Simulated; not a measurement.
Relaxed TaC (rock salt):

```
TaC
1.0
    0.00000     4.46231     4.46231
    2.23115     0.00000     2.23115
    2.23115     2.23115     0.00000
C Ta
2 2
Cartesian
  0.00000   0.00000   0.00000
  0.00000   2.23115   2.23115
  2.23115   2.23115   2.23115
  2.23115   4.46231   4.46231
```

The numbers are results of r2SCAN (plane waves to 500 eV, PAW, scalar-relativistic), not measurements. k mesh 7×14×14 (Γ-centred), Fermi-Dirac smearing 0.05 eV. With partly filled bands, energies and forces of such displacements shift with the k mesh and the smearing. Spin-orbit coupling is left out, though Ta is heavy. TaC is run without spin polarisation. TaC was relaxed with its symmetry unable to fall.

One atom of the cell was then moved (with its periodic images), all else fixed, and the forces (eV/Å) came out as:

```csv
atom,Fx,Fy,Fz
C1,-2.232,-2.232,0.000
C2,0.406,0.406,0.000
Ta3,0.515,1.311,0.105
Ta4,1.311,0.515,-0.105
```

Problem. Which atom was moved, and by which vector (Å)?

Solution. C1, by (0.16, 0.16, 0.00), 0.22 Å in all.

(A displaced cell: forces are minus the slopes of the energy, force constants its curvatures, and phonons follow from these.)
